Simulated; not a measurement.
Al:
```yaml
crystal:
  lattice:
    - [2.65856, 0.00000, 0.00000]
    - [-1.32928, 2.30238, 0.00000]
    - [0.00000, 0.00000, 26.00000]
  atoms:
    - { symbol: Al, position: [0.00000, 0.00000, 0.50000] }
```
Free-standing layer in the xy plane with vacuum along z and no interaction between images.

Relaxed with r²SCAN+D4. Special points in fractions of this cell's reciprocal vectors: Γ (0.000, 0.000, 0.000); M (0.500, 0.000, 0.000); K (0.333, 0.333, 0.000).

**Question.** List the band energies nearest the Fermi level at these points for r²SCAN+D4 (plane waves, PAW).

**Answer.** In eV from the Fermi level; about four levels below and three above (degenerate sets whole), none deeper than 8.9 eV; … stands for higher levels left out; points with the same levels are listed once.

| k | below | above |
|---|---|---|
| Γ | -2.38 | 3.06 … |
| M | -2.99 -1.45 | … |
| K | -0.74 -0.74 | 2.10 … |

Space group P6/mmm (flat triangular-type). The layer was typed in or built on a layer type; whether it exists free-standing was not checked. It is flat by the symmetry kept. The r²SCAN+D4 relaxation kept the symmetry of its start; its stability against distortions is not shown here. The pairwise dispersion correction was not fitted to metals.

Potentials: the later of the program's two PAW sets.
